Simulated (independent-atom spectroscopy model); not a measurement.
## X-ray reflectivity of IrO₂ / Si

Simulated: specular X-ray reflectivity by Parratt recursion with Névot-Croce roughness and Henke factors; no beam divergence or background; θ is the grazing angle of incidence, not 2θ. Photon energy 17479.3 eV; layers from the top.

```
layer  density (g/cm³)  thickness (nm)  roughness of its top (nm)
 IrO₂             11.5            41.1                        0.8
   Si             2.33       substrate                       0.83
```

(θ (°), log₁₀ R): (0.060, -0.02), (0.070, -0.03), (0.080, -0.03), (0.090, -0.04), (0.100, -0.04), (0.110, -0.05), (0.120, -0.06), (0.130, -0.07), (0.140, -0.07), (0.150, -0.09), (0.160, -0.10), (0.170, -0.12), (0.180, -0.14), (0.190, -0.19), (0.200, -0.28), (0.210, -0.50), (0.220, -0.71), (0.230, -0.97), (0.240, -0.99), (0.250, -1.35), (0.260, -1.35), (0.270, -1.32), (0.280, -1.71), (0.290, -1.80), (0.300, -1.59), (0.310, -1.78), (0.320, -2.28), (0.330, -2.05), (0.340, -1.89), (0.350, -2.15), (0.360, -2.68), (0.370, -2.36), (0.380, -2.18), (0.390, -2.40), (0.400, -2.98), (0.410, -2.76), (0.420, -2.48), (0.430, -2.59), (0.440, -3.11), (0.450, -3.26)

The reflectivity stays below one half from 0.21° on. Away from its ends the grid shows 5 minima deeper than 0.02 in log₁₀ R, and log₁₀ R is -3.3 at 0.45°.
